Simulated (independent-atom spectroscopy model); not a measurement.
# X-ray reflectivity of Nb / Si

Simulated: specular X-ray reflectivity by Parratt recursion with Névot-Croce roughness and Henke factors; no beam divergence or background; θ is the grazing angle of incidence, not 2θ. Photon energy 8047.8 eV; layers from the top.

| layer | density (g/cm³) | thickness (nm) | roughness of its top (nm) |
| --- | --- | --- | --- |
| Nb | 7.82 | 2.57 | 0.16 |
| Si | 2.33 | substrate | 0.15 |

(θ (°), log₁₀ R): (0.100, -0.02), (0.150, -0.03), (0.200, -0.05), (0.250, -0.47), (0.300, -0.74), (0.350, -0.94), (0.400, -1.09), (0.450, -1.23), (0.500, -1.35), (0.550, -1.47), (0.600, -1.58), (0.650, -1.69), (0.700, -1.79), (0.750, -1.89), (0.800, -1.99), (0.850, -2.09), (0.900, -2.19), (0.950, -2.29), (1.000, -2.40), (1.050, -2.50), (1.100, -2.61), (1.150, -2.73), (1.200, -2.85), (1.250, -2.97), (1.300, -3.11), (1.350, -3.25), (1.400, -3.40), (1.450, -3.57), (1.500, -3.75), (1.550, -3.95), (1.600, -4.17), (1.650, -4.42), (1.700, -4.66), (1.750, -4.84), (1.800, -4.86), (1.850, -4.75), (1.900, -4.61), (1.950, -4.49), (2.000, -4.38), (2.050, -4.30), (2.100, -4.24), (2.150, -4.20), (2.200, -4.16), (2.250, -4.14), (2.300, -4.13), (2.350, -4.13), (2.400, -4.14), (2.450, -4.15), (2.500, -4.17), (2.550, -4.20)

The reflectivity stays below one half from 0.25° on. Away from its ends the grid shows 1 minimum deeper than 0.02 in log₁₀ R, and log₁₀ R is -4.2 at 2.55°.
